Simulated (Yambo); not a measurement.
Yambo run on GaAl3N4 (space group P-43m, No. 215). The wavefunctions are PBE (stringent potentials; Quantum ESPRESSO, PseudoDojo norm-conserving, 114 Ry, no spin-orbit coupling) ones on a 4×4×4 mesh (25 occupied bands); a = 4.407 Å, b = 4.407 Å, c = 4.407 Å, α = 90.00°, β = 90.00°, γ = 90.00°.

Yambo input:

```
rim_cut
HF_and_locXC
RandQpts= 1000000
RandGvec= 1 Ry
EXXRLvcs= 114 Ry
VXCRLvcs= 456 Ry
% QPkrange
 1 | 1 | 25 | 26 |
 3 | 3 | 25 | 26 |
 6 | 6 | 25 | 26 |
 10 | 10 | 25 | 26 |
%
```

k points by index: 1 = Γ, 3 = X, 6 = M, 10 = R.

Resulting energies as the program prints them:

```
#    K-point    Band    Eo [eV]    Ehf [eV]    Vxc [eV]    Vnlxc [eV]
#
    1    25    0.000000    -3.767545    -17.28789    -21.05543
    1    26    3.449768    7.551427    -10.15080    -6.049145
    3    25    -0.931944    -5.082882    -16.58202    -20.73296
    3    26    5.621553    10.36585    -12.34906    -7.604764
    6    25    -0.528473    -4.448652    -17.01894    -20.93912
    6    26    7.329166    13.29970    -15.48094    -9.510411
    10    25    -0.373024    -4.186361    -17.33997    -21.15331
    10    26    5.558384    10.62823    -13.83994    -8.770096
```
Exchange alone, without screening.

Geometry relaxed with PBEsol.

The structure is a Materials Project entry; no match was found in the copy of COD used, and its stability was not checked.
